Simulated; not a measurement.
Br (molecular I2 type), relaxed with PBE+D3(BJ) (plane waves, PAW): a = 6.9861 Å, b = 4.1480 Å, c = 8.5740 Å, α = β = γ = 90.00°.

- gap (eV) = 1.31

### Question
The same phase is relaxed and computed with r²SCAN in the same code. What are the cell and these values now?

### Answer
a = 7.1094 Å, b = 4.2448 Å, c = 8.7605 Å, α = β = γ = 90.00°.

gap (eV): 1.66

Gas or liquid at ambient conditions: Br, molecular I2 type. Weakly bound layers, chains or molecules computed without a dispersion correction, so cells and soft constants are ill determined: Br, molecular I2 type with r²SCAN. All cells were relaxed under the symmetry of their starts (and spin orders); stability against distortions was not tested throughout. Scalar-relativistic: spin–orbit coupling is off unless named, which matters more the heavier the elements.

Potentials: the earlier of the program's two PAW sets. The files were generated under PBE; for other functionals the program regenerates the frozen cores, and for LDA and PBEsol the local potential too.

The program is a plane-wave DFT code.
